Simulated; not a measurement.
**How much do the gradients of PtSe₂ depend on the method?**

Cell: an entry of the Crystallography Open Database (COD), its atoms then relaxed with PBE in this cell.

```cif
data_structure
_symmetry_space_group_name_H-M 'P 1'
_symmetry_Int_Tables_number 1
_cell_length_a 3.7240
_cell_length_b 3.7240
_cell_length_c 5.0620
_cell_angle_alpha 90.000
_cell_angle_beta 90.000
_cell_angle_gamma 120.000
_cell_volume 60.80
loop_
_atom_site_label
_atom_site_type_symbol
_atom_site_fract_x
_atom_site_fract_y
_atom_site_fract_z
_atom_site_occupancy
Pt1 Pt 0.00000 0.00000 0.00000 1
Se2 Se 0.33333 0.66667 0.25920 1
Se3 Se 0.66667 0.33333 0.74080 1
```

Sites (sets of like atoms) are named by element and the number of their first atom in this list.

First run. Method: Kohn–Sham DFT, PBE, plane waves and PAW, scalar-relativistic, 420 eV cutoff, Γ-centred 10×10×7 k-points, Fermi–Dirac smearing 0.05 eV.

| site | atom | V_zz (10²¹ V/m²) | η |
| --- | --- | --- | --- |
| Pt | 1 | 8.83 | 0.00 |
| Se | 2 | -3.00 | 0.00 |

Second run. The same atoms and settings, except that the functional is r2SCAN and the cutoff is 500 eV.

**Question.** What does the second run give?

**Answer.** 

```csv
site,atom,V_zz,η,change of V_zz
Pt,1,8.62,0.00,-0.21
Se,2,-4.71,0.00,-1.71
```

The largest change of V_zz is on Se, from -3.00 to -4.71. In per cent, |V_zz| changes by -2 on Pt, +57 on Se (all sites that start above 2).

The run finds no gap above 0.1 eV (a metal, or nearly one), so the gradients can move by 10 % or more with the k-mesh. Spin–orbit coupling is left out, which by the program's warning shifts gradients at and beside heavy atoms such as Pt by some per cent, and by up to a factor of two.
For the first run: At this cell the principal stresses reach 5 GPa in size with PBE, which can matter for small gradients.
For the second run: With these PAW files V_zz is typically within 2 to 3 % of all-electron values, but misses above 10 % occur on Pt.

Cost: of two timed runs behind this (inputs of 3 atoms), the shorter took 21 s of wall time and the longer 22 s, on one thread of Arm Neoverse V2. Launch command: `dft run input.yaml --threads 1 --pin off --max-ram 3072MiB --backend cpu --events-out ev --progress --plain --runs-dir out`. The hosts were shared with other jobs. The program was a development build.
